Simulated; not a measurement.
Question: F in space group C2/c (No. 15; F on 8f) is relaxed with PBEsol (plane waves, PAW). What lattice parameters of the conventional cell result?

Answer: a = 6.042 Å, b = 3.622 Å, c = 6.730 Å, β = 91.9°.

Question: Give the free coordinates with the occupied sites.

Answer: In one choice of origin and axes:

| atom | site | symmetry | x | y | z |
|---|---|---|---|---|---|
| F | 8f | 1 | 0.2510 | 0.3346 | 0.0937 |

Question: Is it a metal or does it have a gap at this level?

Answer: A gap of 3.19 eV, direct.

Symmetry was held in the PBEsol relaxation. The substance is a gas or liquid at ambient conditions; this is its low-temperature solid. A crystal of weakly bound molecules computed without a dispersion correction: the cell and the soft elastic constants depend strongly on that.

Potentials: the later of the program's two PAW sets.
